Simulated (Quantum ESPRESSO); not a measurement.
pw.x input (Quantum ESPRESSO 7.5; PBEsol, PseudoDojo standard norm-conserving files, scalar-relativistic):

```
&CONTROL
  calculation = 'scf'
  pseudo_dir = './pseudo'
  outdir = './out'
  tprnfor = .true.
  tstress = .true.
/
&SYSTEM
  ibrav = 0
  nat = 12
  ntyp = 3
  ecutwfc = 74.0
  ecutrho = 296.0
  occupations = 'smearing'
  smearing = 'fd'
  degauss = 0.002
  nbnd = 14
/
&ELECTRONS
  conv_thr = 1.2e-09
/
ATOMIC_SPECIES
H 1.0080 H.upf
Li 6.9400 Li.upf
Al 26.9815 Al.upf
CELL_PARAMETERS angstrom
  3.200270000000  -5.213270000000   0.000000000000
  3.200270000000   5.213270000000   0.000000000000
 -3.141976000000   0.000000000000   3.247447000000
ATOMIC_POSITIONS crystal
H   0.621300000000   0.036060000000   0.325200000000
H   0.378700000000   0.963940000000   0.674800000000
H   0.963940000000   0.378700000000   0.174800000000
H   0.036060000000   0.621300000000   0.825200000000
H   0.791300000000   0.701320000000   0.182020000000
H   0.208700000000   0.298680000000   0.817980000000
H   0.298680000000   0.208700000000   0.317980000000
H   0.701320000000   0.791300000000   0.682020000000
Li   0.361350000000   0.638650000000   0.750000000000
Li   0.638650000000   0.361350000000   0.250000000000
Al   0.876500000000   0.123500000000   0.750000000000
Al   0.123500000000   0.876500000000   0.250000000000
K_POINTS automatic
6 6 8 0 0 0
```

End of the output:

```

[...]
     the Fermi energy is     1.6498 ev
!    total energy              =     -47.21239614 Ry
     estimated scf accuracy    <          3.6E-10 Ry
     smearing contrib. (-TS)   =      -0.00000000 Ry
     internal energy E=F+TS    =     -47.21239614 Ry
     The total energy is F=E-TS. E is the sum of the following terms:
     one-electron contribution =     -12.43007226 Ry
     hartree contribution      =       8.52909780 Ry
     xc contribution           =     -16.33216469 Ry
     ewald contribution        =     -26.97925699 Ry
     convergence has been achieved in   8 iterations
     Forces acting on atoms (cartesian axes, Ry/au):
     atom    1 type  1   force =     0.00033566    0.00322004   -0.00368346
     atom    2 type  1   force =    -0.00033566   -0.00322004    0.00368346
     atom    3 type  1   force =    -0.00033566    0.00322004    0.00368346
     atom    4 type  1   force =     0.00033566   -0.00322004   -0.00368346
     atom    5 type  1   force =    -0.00179622    0.00308987   -0.00054438
     atom    6 type  1   force =     0.00179622   -0.00308987    0.00054438
     atom    7 type  1   force =     0.00179622    0.00308987    0.00054438
     atom    8 type  1   force =    -0.00179622   -0.00308987   -0.00054438
     atom    9 type  2   force =     0.00000000   -0.00294608    0.00000000
     atom   10 type  2   force =     0.00000000    0.00294608    0.00000000
     atom   11 type  3   force =     0.00000000   -0.00159127    0.00000000
     atom   12 type  3   force =     0.00000000    0.00159127    0.00000000
     Total force =     0.013073     Total SCF correction =     0.000003
     Computing stress (Cartesian axis) and pressure
          total   stress  (Ry/bohr**3)                   (kbar)     P=       -9.09
  -0.00004584   0.00000000  -0.00000364           -6.74        0.00       -0.54
   0.00000000  -0.00008521   0.00000000            0.00      -12.53        0.00
  -0.00000364  -0.00000000  -0.00005423           -0.54       -0.00       -7.98
```
In a gapped system the printed Fermi energy is only some level inside the gap.

Geometry of the Materials Project entry, not relaxed at this level.
